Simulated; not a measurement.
Pa, omega (AlB2-type): geometry optimisation

Computed with an electronic-structure code, DFT, r2SCAN, plane waves (500 eV) with PAW, scalar-relativistic. (PAW data from PBE, frozen cores regenerated.)

k-point mesh 7×7×10, Fermi-Dirac smearing 0.1 eV, no spin polarisation. The volume is held at 102.0 % of the element's usual volume; shape and atoms relax.

Starting structure:

```yaml
crystal:
  lattice:
    - [5.2385238214, 0.0, 0.0]
    - [-2.6192619107, 4.5366947076, 0.0]
    - [0.0, 0.0, 3.2112151025]
  atoms:
    - { symbol: Pa, position: [0.0, 0.0, 0.0] }
    - { symbol: Pa, position: [0.3333333333, 0.6666666667, 0.5] }
    - { symbol: Pa, position: [0.6666666667, 0.3333333333, 0.5] }
hamiltonian:
  xc: r2scan
  pseudopotentials:
    kind: paw
    paw:
      Pa: "pseudopotentials/Pa.paw"
basis:
  ecutwfc: 500
  fft_grid_basis: typed
kpoints:
  mp_grid: { grid: [7, 7, 10], shift: [0, 0, 0] }
magnetization:
  spin_polarized: false
scf:
  occupations: { method: fermi_dirac, width: 0.1 }
relax:
  max_steps: 60
  f_tol: 0.01
  cell: { fix: [volume] }
```

Task: What cell and pressure does it end with?

Result: P6/mmm (spin ignored) with a = 5.322 Å, c = 3.111 Å (c/a = 0.585), at -2.9 GPa.

Task: How much energy does the relaxation gain?

Result: 19.5 meV per atom.

Path of the relaxation (the plane waves are chosen anew near the end, which can shift the energy a little):

| step | E − E(final) (meV/atom) | V (Å³/atom) | P (GPa) | max force (eV/Å) |
| --- | --- | --- | --- | --- |
| 0 | 19.50 | 25.439 | -2.17 | 0.000 |
| 1 | 6.16 | 25.439 | -3.17 | 0.000 |
| 2 | 0.03 | 25.439 | -2.92 | 0.000 |
| 3 | 0.02 | 25.439 | -2.93 | 0.000 |
| 4 | 0.00 | 25.439 | -2.93 | 0.000 |

Cost: the r2SCAN relaxation behind this (3 atoms in its input) took 19 s (wall time) on 4 threads (processor not recorded). The program was a development build.
